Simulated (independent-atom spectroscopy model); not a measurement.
# Microprobe k-ratios of Mo₃Se₄

Material: Mo₃Se₄, density 6.8 g/cm³ (from a cell in the Crystallography Open Database). Simulated microprobe data: single-scattering Monte Carlo (8000 tracks, Dirac elastic cross sections, Joy-Luo stopping), k-ratios against notional pure-element standards, absorption on the way out, no fluorescence or Coster-Kronig feeding. H to Be give no line.

Beam 10 keV at normal incidence, take-off angle 52.5°.

```csv
line,mass share (%),k-ratio,k / mass fraction,escaping fraction,mean depth (nm)
Mo Lα,47.7,0.439,0.92,0.86,120
Se Lα,52.3,0.494,0.94,0.83,130
```

Run: 0.32 s of CPU time on 1 thread of Intel(R) Xeon(R) Processor @ 2.60GHz (shared host), peak memory 0.87 GiB. The time includes the standards where they had not yet been cached.
